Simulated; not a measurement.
# Does relaxation matter for the field gradients of ZnSe with La replacing Zn?

Start: a supercell of ZnSe (zinc blende type, F-43m) built from a structure deposited in the COD, with all atoms left at the host's positions.

Space group F-43m (No. 216); a = 17.0028 Å.

| site | Wyckoff | site symmetry | x | y | z |
| --- | --- | --- | --- | --- | --- |
| La | 4a | -43m | 0.0000 | 0.0000 | 0.0000 |
| Zn2 | 48h | ..m | 0.1667 | 0.0000 | 0.1667 |
| Zn5 | 16e | .3m | 0.3333 | 0.8333 | 0.1667 |
| Zn9 | 16e | .3m | 0.6667 | 0.6667 | 0.3333 |
| Zn15 | 24f | 2.mm | 0.5000 | 0.6667 | 0.5000 |
| Se28 | 16e | .3m | 0.0833 | 0.9167 | 0.0833 |
| Se29 | 24g | 2.mm | 0.2500 | 0.9167 | 0.2500 |
| Se33 | 48h | ..m | 0.5833 | 0.7500 | 0.4167 |
| Se41 | 16e | .3m | 0.4167 | 0.5833 | 0.4167 |
| Se54 | 4c | -43m | 0.7500 | 0.2500 | 0.7500 |

One atom of each set is listed; the run and its k-mesh use a cell of 54 atoms with edges of 12.02, 12.02, 12.02 Å.

The numbers come from a DFT calculation (PBE, plane waves and PAW, scalar-relativistic, 420 eV cutoff, Γ-centred 2×2×2 k-points, Fermi–Dirac smearing 0.01 eV, cell charge +1).

The largest force at the start is 5.3 eV/Å. Relaxing the ions at fixed cell moves them by 0.352 Å at most (atom 28, Se) and 0.106 Å rms.

| site | moved (Å) | first shell before | first shell after | V_zz before (10²¹ V/m²) | η before |
| --- | --- | --- | --- | --- | --- |
| La | 0.000 | 4 Se at 2.45 Å | 4 Se at 2.81 Å | 0.00 | – |
| Zn2 | 0.093 | 4 Se at 2.45 Å | 4 Se at 2.41–2.45 Å | 1.43 | 0.08 |
| Zn5 | 0.011 | 4 Se at 2.45 Å | 4 Se at 2.44–2.45 Å | -0.16 | 0.00 |
| Zn9 | 0.009 | 4 Se at 2.45 Å | 4 Se at 2.45 Å | -0.23 | 0.00 |
| Zn15 | 0.012 | 4 Se at 2.45 Å | 4 Se at 2.45–2.46 Å | 0.22 | 0.73 |
| Se28 | 0.352 | 1 La at 2.45 Å, 3 Zn at 2.45 Å | 3 Zn at 2.45 Å, 1 La at 2.81 Å | -17.80 | 0.00 |
| Se29 | 0.014 | 4 Zn at 2.45 Å | 4 Zn at 2.41–2.45 Å | 1.74 | 0.50 |
| Se33 | 0.007 | 4 Zn at 2.45 Å | 4 Zn at 2.44–2.46 Å | -1.40 | 0.63 |
| Se41 | 0.002 | 4 Zn at 2.45 Å | 4 Zn at 2.44–2.45 Å | -0.28 | 0.00 |

Task: What are V_zz and η after the relaxation?

Result: 

```json
{"site": "La", "V_zz after": "0.00", "η after": "–", "change of V_zz": "0.00"}
{"site": "Zn2", "V_zz after": "1.82", "η after": "0.78", "change of V_zz": "+0.39"}
{"site": "Zn5", "V_zz after": "-0.22", "η after": "0.00", "change of V_zz": "-0.06"}
{"site": "Zn9", "V_zz after": "-0.25", "η after": "0.00", "change of V_zz": "-0.02"}
{"site": "Zn15", "V_zz after": "-0.37", "η after": "0.97", "change of V_zz": "–"}
{"site": "Se28", "V_zz after": "-17.17", "η after": "0.00", "change of V_zz": "+0.63"}
{"site": "Se29", "V_zz after": "-2.89", "η after": "0.59", "change of V_zz": "-4.63"}
{"site": "Se33", "V_zz after": "-0.85", "η after": "0.90", "change of V_zz": "+0.55"}
{"site": "Se41", "V_zz after": "-0.13", "η after": "0.00", "change of V_zz": "+0.15"}
```

The largest change of V_zz along a kept axis is on Se29, from 1.74 to -2.89. In per cent, |V_zz| changes by +28 on Zn, -39 to -4 on Se (all sites that start above 0.5, bar those whose gradient vanishes or changes sign or whose main axis turns by over 40°). Where |V_zz| stays above 0.1 and the axes keep their order, η moves most on Zn2, from 0.08 to 0.78. On Se29, Se33 V_xx and V_yy change places (or their axes turn by over 50°), so the two values of η hide a larger change. V_zz changes sign on Se29 (same axis). On Zn15 the largest principal value lies along another axis in the second run, so the two V_zz can't be compared directly. Other sites without a gradient aren't listed.

The defect repeats with the cell of 54 atoms, so it feels its images: sites between two images don't show the values beside a lone defect, and zeros or small values of η there can come from the images' arrangement. A uniform background compensates the cell's charge. Without spin–orbit coupling (the program notes it for La) the gradients can shift by some per cent, and by up to a factor of two, as the program warns.
Before: The neighbours have not yet relaxed around the defect (largest force 5.3 eV/Å), so the values at and beside it are those of a strained start, not of the defect in a real crystal.
After: The relaxation keeps the site symmetry -43m of the start, so the impurity can't leave its site; a start off the site could end lower.

Timing: of two timed runs behind this (inputs of 54 atoms), the shorter took 67 s of wall time and the longer 2.8 min, on 4 threads of Arm Neoverse V2. Launch command: `dft run input.yaml --threads 4 --pin off --max-ram 8192MiB --backend cpu --events-out ev --progress --plain --runs-dir out`. The machines were shared with other jobs. The program was a development build.
